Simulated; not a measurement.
**Computed properties of FeBiO3**

FeBiO3:
```xyz
10
Lattice="5.2016 0.0000 0.0000 0.0000 5.2016 0.0000 0.0000 0.0000 4.7690" Properties=species:S:1:pos:R:3 pbc="T T T"
Fe     0.0000     0.0000     2.2647
Fe     2.6008     2.6008     2.2647
Bi     0.0000     2.6008     0.1949
Bi     2.6008     0.0000     0.1949
O      2.6008     2.6008     4.0990
O      0.0000     0.0000     4.0990
O      1.3004     3.9012     1.5898
O      1.3004     1.3004     1.5898
O      3.9012     1.3004     1.5898
O      3.9012     3.9012     1.5898
```
The run is spin-polarised; directions of the spins, atom by atom: ↓ ↑ 0 0 ↑ ↓ 0 0 0 0.

Space group P4mm (No. 99); conventional cell a = b = 3.678 Å, c = 4.769 Å, α = β = γ = 90.00°.

Method: plane-wave PAW PBEsol. Structure relaxed to zero pressure with the same functional. Other levels are named where they apply.

### Cell and energy

| Property | Value |
|---|---|
| Volume per atom | 12.90 Å³ |
| Density | 8.05 g/cm³ |
| Formation energy from the elements (no fitted shifts) | -1222 meV/atom |

### Electronic structure

| Item | Value |
|---|---|
| Band gap | 0.41 eV (smallest direct gap 0.41 eV) |
| Valence-band maximum | at Z |
| Conduction-band minimum | at Γ |
| Electron effective mass | 1.3, 1.6, 1.6 mₑ (principal values) |

### Magnetism

| Property | Value |
|---|---|
| Magnetic order | antiferromagnetic |
| Net moment | 0.00 μB per atom |

### Mechanics

| Quantity | Value |
|---|---|
| Bulk modulus (Birch–Murnaghan fit) | 91.0 GPa |
| Pressure derivative B′ | 4.3 |

### Dielectric response

| Quantity | Value |
|---|---|
| Electronic dielectric constant ε∞ (DFPT) | 10.6 (xx = yy), 8.46 (zz) |
| Born charges (a third of the trace) | Fe +3.29, Bi +4.81, O -2.78 to -2.66 e |

### Phonons

| Property | Result |
|---|---|
| Highest zone-centre frequency (without LO–TO term) | 636 cm⁻¹ |
| Zone-centre stability | unstable, softest mode 57i cm⁻¹ |

The workflow started from a Materials Project entry (that database holds measured and hypothetical structures alike); the Crystallography Open Database copy checked does not list it. It is not the phase usual at ambient conditions (space group No. 161). The PBEsol relaxation kept the symmetry of its start, as lowered by the spin order. Magnetic state: antiferromagnetic, chosen from 5 collinear starts compared on coarse meshes (ties went to the first, and starts can fall back to one state), not a proven ground state. No Hubbard U is applied. The structure is a strongly elongated (supertetragonal) polar perovskite, held together by ionic and covalent bonds in all directions. Point labels and valley counts follow the cell and symmetry of the run, lower than the named group. The references are the lowest solids computed at this level, not always the standard phases (solids in place of the gases). Scalar-relativistic: spin–orbit coupling is off unless named, which matters more the heavier the elements.

Potentials: the earlier of the program's two PAW sets. The files were generated under PBE; for other functionals the program regenerates the frozen cores, and for LDA and PBEsol the local potential too.
